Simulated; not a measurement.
YOF:
```xyz
6
Lattice="1.8956 1.0944 6.3107 -1.8956 1.0944 6.3107 0.0000 -2.1889 6.3107" Properties=species:S:1:pos:R:3 pbc="T T T"
Y      0.0000     0.0000    14.0303
Y      0.0000     0.0000     4.9018
O      0.0000     0.0000    11.7687
O      0.0000     0.0000     7.1633
F      0.0000     0.0000     2.4638
F      0.0000     0.0000    16.4682
```

Relaxed with HSE06. Special points in fractions of this cell's reciprocal vectors: Γ (0.000, 0.000, 0.000); T (0.500, 0.500, 0.500); H2 (0.813, 0.187, 0.500); H0 (0.500, -0.187, 0.187); L (0.500, 0.000, 0.000); S0 (0.343, -0.343, 0.000); S2 (0.657, 0.000, 0.343); F (0.500, 0.000, 0.500).

**Question.** List the band energies nearest the valence-band maximum at these points for HSE06 (plane waves, PAW).

**Answer.** In eV from the valence-band maximum; about four levels below and three above (degenerate sets whole), none deeper than 8.9 eV; points with the same levels are listed once.

```json
[
 {"k": "Γ", "below": "-1.67 -1.67 -1.07 -1.07 -0.18", "above": "7.21 8.04 8.04"},
 {"k": "T", "below": "-1.59 -1.59 -1.22 -1.22 -0.53", "above": "7.88 8.05 8.05"},
 {"k": "H2", "below": "-1.48 -0.75 -0.68 -0.01", "above": "6.66 8.45 8.74"},
 {"k": "L", "below": "-1.42 -0.78 -0.37 -0.35", "above": "7.40 8.10 8.57"},
 {"k": "S0", "below": "-1.49 -0.73 -0.70 0.00", "above": "6.65 8.57 8.58"},
 {"k": "F", "below": "-1.54 -0.60 -0.48 -0.34", "above": "7.19 8.44 8.65"}
]
```

Space group R-3m. The first step of the workflow began from a Materials Project structure, measured or hypothetical; the Crystallography Open Database files this formula in space group No. 166, but the cells were not matched. Whether it is the stable phase at ambient conditions was not checked. The cell was relaxed with HSE06 under the symmetry of its start; its stability against distortions is not shown here. No spin polarisation was allowed. The hybrid was solved on a coarse mesh, the path and, where they were found, the r²SCAN edge points; its band edges are the extreme levels among these. Spin–orbit coupling is left out wherever it is not named.

Potentials: the later of the program's two PAW sets.
